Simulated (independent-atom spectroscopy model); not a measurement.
# X-ray reflectivity of SiO₂ / Ni / GaAs / GaN

Model calculation of the specular X-ray reflectivity by Parratt recursion with Névot-Croce roughness and Henke factors; no beam divergence or background; θ is the grazing angle of incidence, not 2θ. Photon energy 6930.3 eV; layers from the top.

```tsv
layer	density (g/cm³)	thickness (nm)	roughness of its top (nm)
SiO₂	2.19	7.38	0.53
Ni	8.31	47.8	0.83
GaAs	5.29	9.68	0.87
GaN	6.15	substrate	0.68
```

```csv
θ (°),log₁₀ R
0.07,0.00
0.09,0.00
0.11,-0.01
0.13,-0.01
0.15,-0.01
0.17,-0.01
0.19,-0.01
0.21,-0.01
0.23,-0.02
0.25,-0.02
0.27,-0.02
0.29,-0.02
0.31,-0.03
0.33,-0.03
0.35,-0.04
0.37,-0.05
0.39,-0.06
0.41,-0.07
0.43,-0.10
0.45,-0.16
0.47,-0.64
0.49,-0.66
0.51,-1.51
0.53,-0.97
0.55,-1.39
0.57,-1.64
0.59,-1.30
0.61,-1.49
0.63,-1.91
0.65,-1.69
0.67,-1.56
0.69,-1.77
0.71,-2.18
0.73,-1.94
0.75,-1.77
0.77,-2.00
0.79,-2.60
0.81,-2.26
0.83,-2.04
0.85,-2.27
```

The reflectivity stays below one half from 0.47° on. Away from its ends the grid shows 5 minima deeper than 0.02 in log₁₀ R, and log₁₀ R is -2.3 at 0.85°. Above the critical angle this step would barely resolve the fastest fringes.
